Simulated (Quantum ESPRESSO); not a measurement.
# Quadrupole interaction in LaVO₄

```yaml
crystal:
  lattice:
    - [-3.73097, 3.73097, 3.27594]
    - [3.73097, -3.73097, 3.27594]
    - [3.73097, 3.73097, -3.27594]
  atoms:
    - { symbol: La, position: [0.00000, 0.00000, 0.00000] }
    - { symbol: La, position: [0.75000, 0.25000, 0.50000] }
    - { symbol: V, position: [0.25000, 0.75000, 0.50000] }
    - { symbol: V, position: [0.50000, 0.50000, 0.00000] }
    - { symbol: O, position: [0.51040, 0.33274, 0.17766] }
    - { symbol: O, position: [0.08274, 0.40508, 0.32234] }
    - { symbol: O, position: [0.15508, 0.33274, 0.82234] }
    - { symbol: O, position: [0.08274, 0.76040, 0.67766] }
    - { symbol: O, position: [0.23960, 0.91726, 0.32234] }
    - { symbol: O, position: [0.66726, 0.48960, 0.82234] }
    - { symbol: O, position: [0.59492, 0.91726, 0.67766] }
    - { symbol: O, position: [0.66726, 0.84492, 0.17766] }
```
Geometry: a computed entry of the Materials Project; it was not checked against measured cells. It is LaVO4 in I4₁/amd; whether this form has been observed was not checked. Stability against distortions was not tested. The run has no spin polarisation.

Computed: field gradients by PBE PAW (JTH datasets; density from pw.x of a modified build of Quantum ESPRESSO, gradients reconstructed from it by a script), 30 Ha, k-mesh 5×5×5 through Γ.

| site | site symmetry | Vzz (10²¹ V/m²) | η_Q | ∣C_Q∣ (MHz) |
|---|---|---|---|---|
| La (atoms 1, 2) | -4m2 | 1.39 | 0.00 | 6.70 (¹³⁹La) |
| V (atoms 3, 4) | -4m2 | -4.88 | 0.00 | 6.14 (⁵¹V) |
| O (atoms 5, 6, 7, 8, 9, 10, …) | m | 1.72 | 0.66 | 1.07 (¹⁷O) |

Quadrupole moments taken as inputs (sizes, barn, from the tables of PySCF and pymatgen): ¹³⁹La 0.2, ⁵¹V 0.052, ¹⁷O 0.0256.

Convention: |Vzz| is the largest principal value, η_Q = (Vxx − Vyy)/Vzz, |C_Q| = |eQVzz/h|. Cores are frozen. Against all-electron runs on small test molecules, this scheme's |Vzz| missed by −2 to +6 % on O. La, V had no test against all-electron runs. Spin–orbit coupling is left out, a limit on La.
